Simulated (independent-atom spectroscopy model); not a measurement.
## X-ray reflectivity of AlAs / WS₂ / MoSe₂ / SiO₂ / Si

Model calculation of the specular X-ray reflectivity by Parratt recursion with Névot-Croce roughness and Henke factors; no beam divergence or background; θ is the grazing angle of incidence, not 2θ. Photon energy 6930.3 eV; layers from the top.

| layer | density (g/cm³) | thickness (nm) | roughness of its top (nm) |
| --- | --- | --- | --- |
| AlAs | 3.27 | 8.03 | 0.64 |
| WS₂ | 6.6 | 44.6 | 0.11 |
| MoSe₂ | 6.32 | 25.5 | 0.52 |
| SiO₂ | 2.05 | 18 | 0.86 |
| Si | 2.33 | substrate | 0.83 |

| θ (°) | log₁₀ R |
| --- | --- |
| 0.06 | -0.01 |
| 0.07 | -0.01 |
| 0.08 | -0.01 |
| 0.09 | -0.01 |
| 0.1 | -0.01 |
| 0.11 | -0.01 |
| 0.12 | -0.01 |
| 0.13 | -0.02 |
| 0.14 | -0.02 |
| 0.15 | -0.02 |
| 0.16 | -0.02 |
| 0.17 | -0.02 |
| 0.18 | -0.02 |
| 0.19 | -0.03 |
| 0.2 | -0.03 |
| 0.21 | -0.03 |
| 0.22 | -0.03 |
| 0.23 | -0.04 |
| 0.24 | -0.04 |
| 0.25 | -0.05 |
| 0.26 | -0.05 |
| 0.27 | -0.05 |
| 0.28 | -0.06 |
| 0.29 | -0.07 |
| 0.3 | -0.08 |
| 0.31 | -0.09 |
| 0.32 | -0.10 |
| 0.33 | -0.12 |
| 0.34 | -0.14 |
| 0.35 | -0.17 |
| 0.36 | -0.21 |
| 0.37 | -0.27 |
| 0.38 | -0.37 |
| 0.39 | -0.54 |
| 0.4 | -0.79 |
| 0.41 | -1.10 |
| 0.42 | -1.40 |
| 0.43 | -1.53 |
| 0.44 | -1.84 |
| 0.45 | -2.30 |
| 0.46 | -2.14 |
| 0.47 | -1.95 |
| 0.48 | -2.05 |
| 0.49 | -2.43 |
| 0.5 | -2.26 |
| 0.51 | -1.86 |
| 0.52 | -1.77 |
| 0.53 | -1.96 |
| 0.54 | -2.26 |
| 0.55 | -2.06 |

The reflectivity stays below one half from 0.38° on. Away from its ends the grid shows 3 minima deeper than 0.02 in log₁₀ R, and log₁₀ R is -2.1 at 0.55°.
